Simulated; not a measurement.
A comparison from first-principles data. The energy that a pulse needs to warm a small volume, and the thermal time constant, scale with heat capacity per volume.

The yardstick is sapphire. A cube of 20 nm edge is warmed by 50 K from 300 K, with the heat capacity held at its 300 K value. All rows have a gap.

Levels of theory: C_V, highest phonon, zero-point energy, vibrational entropy: PBE, harmonic phonons over the whole zone; volume per atom: PBE, relaxed cell. The D3 dispersion term is added in values of the rows hexagonal BN.

Runs started from generated or typed cells of the structure named: hexagonal BN; CaF2. Spin–orbit coupling is left out unless named.

| crystal | C_V at 300 K (J/(K·mol of atoms)) | V (Å³/atom) | highest phonon (cm⁻¹) | zero-point energy (meV/atom) | vibrational entropy at 300 K (J/(K·mol of atoms)) |
|---|---|---|---|---|---|
| NaF (rock salt) | 22.8 | 12.99 | 389 | 39 | 27.1 |
| sapphire (α-Al2O3), reference | 16.4 | 8.76 | 862 | 88 | 11.2 |
| KMgF3 (cubic perovskite) | 21.9 | 13.33 | 519 | 45 | 25.8 |
| hexagonal BN | 10.0 | 9.00 | 1590 | 153 | 7.6 |
| KZnF3 (cubic perovskite) | 22.9 | 14.06 | 486 | 36 | 31.5 |
| 4H-SiC | 13.8 | 10.50 | 943 | 108 | 8.7 |
| LaAlO3 (R-3c) | 19.2 | 11.16 | 726 | 66 | 19.3 |
| CaF2 (fluorite) | 22.2 | 13.95 | 448 | 44 | 24.8 |

Model: share of the Dulong–Petit value = C_V/24.94; C per volume = C_V/(0.6022 V); energy = C per volume × edge³ × ΔT, with 1 nm³ = 10⁻²¹ cm³.

From the table, find share of 3R, heat capacity per volume and energy for CaF2.


1. share of 3R: 100 × 22.2/24.94 = 89 %
2. heat capacity per volume: 22.2/(0.6022 × 13.95) = 2.643 J/(K·cm³)
3. energy: 2.643 × 20³ × 50 × 10⁻⁶ = 1.1 fJ

Rank all rows by heat capacity per volume, lowest first.

The same steps for every row:

| crystal | share of 3R (%) | C per volume (J/(K·cm³)) | energy (fJ) |
|---|---|---|---|
| NaF (rock salt) | 91 | 2.915 | 1.2 |
| sapphire (α-Al2O3), reference | 66 | 3.109 | 1.2 |
| KMgF3 (cubic perovskite) | 88 | 2.728 | 1.1 |
| hexagonal BN | 40 | 1.845 | 0.74 |
| KZnF3 (cubic perovskite) | 92 | 2.705 | 1.1 |
| 4H-SiC | 55 | 2.182 | 0.87 |
| LaAlO3 (R-3c) | 77 | 2.857 | 1.1 |
| CaF2 (fluorite) | 89 | 2.643 | 1.1 |

In order of heat capacity per volume, lowest first: hexagonal BN (1.845 ± 0.099), 4H-SiC (2.182 ± 0.12), CaF2 (2.643 ± 0.14) ≈ KZnF3 (2.705 ± 0.15) ≈ KMgF3 (2.728 ± 0.15) ≈ LaAlO3 (2.857 ± 0.15) ≈ NaF (2.915 ± 0.16) ≈ sapphire (3.109 ± 0.17). The ± follows from allowances picked for this note (C_V 2 %, volume per atom 4 %, 3 % for the model), carried to first order and added in quadrature; ≈ joins neighbours closer than their two ± added in quadrature. 6 of the 7 others clearly beat the reference on this figure.

How does share of 3R vary with zero-point energy across these crystals?

Share of 3R falls with zero-point energy in these rows (rank correlation −1.00 over 8 rows). The usual reason: stiff, high-frequency modes are frozen out at room temperature.

Constant-volume harmonic values; C_P is higher, by little in stiff crystals and by several percent in soft ones. Where several phases of a formula are at hand, those over 0.1 eV/atom above the lowest were not drawn (by r²SCAN where it compared them, else by the largest value; a layered or molecular lowest phase counts only with a dispersion term); other phases could lie lower still. Each row is the phase named, which need not be the stable one under ambient conditions. Rows were sampled with a lean to familiar crystals, related or not, whatever their agreement with measurement; tables with many equal figures were not kept. Limits of the draw: crystals with a gap; no unfamiliar magnets, and cubic perovskites only if shown or known to be stable. As a rule kept out of such tables: 4f compounds, open-shell compounds run without a Hubbard term, cells found unstable in the tests at hand, cells close to a higher symmetry, and runs set to a pressure or over 12 % in volume from the crystal's fullest run.
